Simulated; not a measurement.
AlB₂:
Space group P6/mmm (No. 191); a = 2.995 Å, b = 2.995 Å, c = 3.262 Å, α = 90.00°, β = 90.00°, γ = 120.00°

| atom | site | symmetry | x | y | z |
|---|---|---|---|---|---|
| Al | 1a | 6/mmm | 0.0000 | 0.0000 | 0.0000 |
| B | 2d | -6m2 | 0.3333 | 0.6667 | 0.5000 |

Relaxed with r²SCAN.

Which orbitals make up the states near the Fermi level at the r²SCAN level (PAW)?

Within 0.5 eV of the Fermi level: B 2p 44 %, Al 3s 26 %, Al 3p 19 %, B 2s 5 %, outside the projected shells 7 %. Projections are on Löwdin-orthogonalised atomic valence shells; empty p or d shells of many metals are not among them.

Tabulate the density of states.

States/eV per cell of 3 atoms, in 0.25 eV bins, energy from the Fermi level.

| E (eV) | total | B 2p | Al 3p | Al 3s |
|---|---|---|---|---|
| -7.85 | 0.64 | 0.42 | 0.10 | 0.03 |
| -7.60 | 0.72 | 0.47 | 0.11 | 0.03 |
| -7.35 | 0.74 | 0.49 | 0.12 | 0.03 |
| -7.10 | 0.73 | 0.49 | 0.11 | 0.03 |
| -6.85 | 0.71 | 0.49 | 0.10 | 0.02 |
| -6.60 | 0.74 | 0.51 | 0.10 | 0.02 |
| -6.35 | 0.74 | 0.52 | 0.10 | 0.02 |
| -6.10 | 0.76 | 0.55 | 0.10 | 0.02 |
| -5.85 | 0.78 | 0.57 | 0.09 | 0.02 |
| -5.60 | 0.81 | 0.61 | 0.09 | 0.02 |
| -5.35 | 0.87 | 0.67 | 0.09 | 0.02 |
| -5.10 | 1.00 | 0.78 | 0.11 | 0.04 |
| -4.85 | 1.03 | 0.81 | 0.11 | 0.04 |
| -4.60 | 1.04 | 0.84 | 0.10 | 0.04 |
| -4.35 | 1.00 | 0.81 | 0.10 | 0.04 |
| -4.10 | 0.88 | 0.70 | 0.09 | 0.04 |
| -3.85 | 0.79 | 0.63 | 0.09 | 0.04 |
| -3.60 | 0.73 | 0.58 | 0.08 | 0.04 |
| -3.35 | 0.69 | 0.54 | 0.08 | 0.03 |
| -3.10 | 0.65 | 0.52 | 0.07 | 0.03 |
| -2.85 | 0.62 | 0.49 | 0.07 | 0.03 |
| -2.60 | 0.58 | 0.47 | 0.06 | 0.03 |
| -2.35 | 0.56 | 0.45 | 0.06 | 0.03 |
| -2.10 | 0.53 | 0.43 | 0.06 | 0.03 |
| -1.85 | 0.50 | 0.40 | 0.05 | 0.03 |
| -1.60 | 0.40 | 0.31 | 0.05 | 0.03 |
| -1.35 | 0.33 | 0.24 | 0.05 | 0.03 |
| -1.10 | 0.28 | 0.17 | 0.04 | 0.05 |
| -0.85 | 0.26 | 0.15 | 0.05 | 0.06 |
| -0.60 | 0.28 | 0.15 | 0.05 | 0.07 |
| -0.35 | 0.31 | 0.14 | 0.05 | 0.08 |
| -0.10 | 0.34 | 0.15 | 0.06 | 0.09 |
| 0.15 | 0.36 | 0.16 | 0.07 | 0.09 |
| 0.40 | 0.39 | 0.17 | 0.08 | 0.10 |
| 0.65 | 0.43 | 0.18 | 0.09 | 0.10 |
| 0.90 | 0.47 | 0.20 | 0.10 | 0.10 |
| 1.15 | 0.50 | 0.20 | 0.11 | 0.11 |
| 1.40 | 0.52 | 0.20 | 0.11 | 0.11 |
| 1.65 | 0.52 | 0.19 | 0.11 | 0.11 |
| 1.90 | 0.56 | 0.19 | 0.11 | 0.12 |
| 2.15 | 0.59 | 0.19 | 0.11 | 0.13 |
| 2.40 | 0.60 | 0.17 | 0.11 | 0.14 |
| 2.65 | 0.71 | 0.18 | 0.12 | 0.17 |
| 2.90 | 0.91 | 0.23 | 0.16 | 0.21 |
| 3.15 | 1.05 | 0.27 | 0.19 | 0.24 |
| 3.40 | 1.17 | 0.35 | 0.23 | 0.24 |
| 3.65 | 1.21 | 0.39 | 0.26 | 0.23 |
| 3.90 | 1.15 | 0.38 | 0.25 | 0.22 |
| 4.15 | 0.94 | 0.34 | 0.19 | 0.16 |
| 4.40 | 0.86 | 0.34 | 0.17 | 0.13 |
| 4.65 | 1.03 | 0.39 | 0.22 | 0.15 |

The cell was relaxed with r²SCAN under the symmetry of its start; of distortions, only those at the zone centre were tested.

Potentials: the later of the program's two PAW sets.
